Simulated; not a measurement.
Relaxed NbN (rock salt):

```xyz
2
Lattice="0.0000 2.2106 2.2106 2.2106 0.0000 2.2106 2.2106 2.2106 0.0000" Properties=species:S:1:pos:R:3 pbc="T T T"
N      0.0000     0.0000     0.0000
Nb     2.2106     2.2106     2.2106
```

The numbers are results of PBE (plane waves to 420 eV, PAW, scalar-relativistic), not measurements. k mesh 15×15×15 (Γ-centred), Fermi-Dirac smearing 0.05 eV. With partly filled bands, energies and forces of such displacements shift with the k mesh and the smearing. NbN is run without spin polarisation. NbN was relaxed with its symmetry unable to fall. This is a high-temperature form of NbN.

One atom of the cell was then moved (with its periodic images), all else fixed, and the forces (eV/Å) came out as:

```json
[
 {"atom": "N1", "Fx": "0.000", "Fy": "0.000", "Fz": "-1.021"},
 {"atom": "Nb2", "Fx": "0.000", "Fy": "0.000", "Fz": "1.021"}
]
```

With two atoms only their relative shift counts; take Nb2 as fixed.

Problem. Which atom was moved, and by which vector (Å)?

Solution. N1, by (0.00, 0.00, 0.13), 0.13 Å in all.

(For displaced atoms, the force is minus the slope of the energy, and its curvature is a force constant, which sets phonon frequencies.)
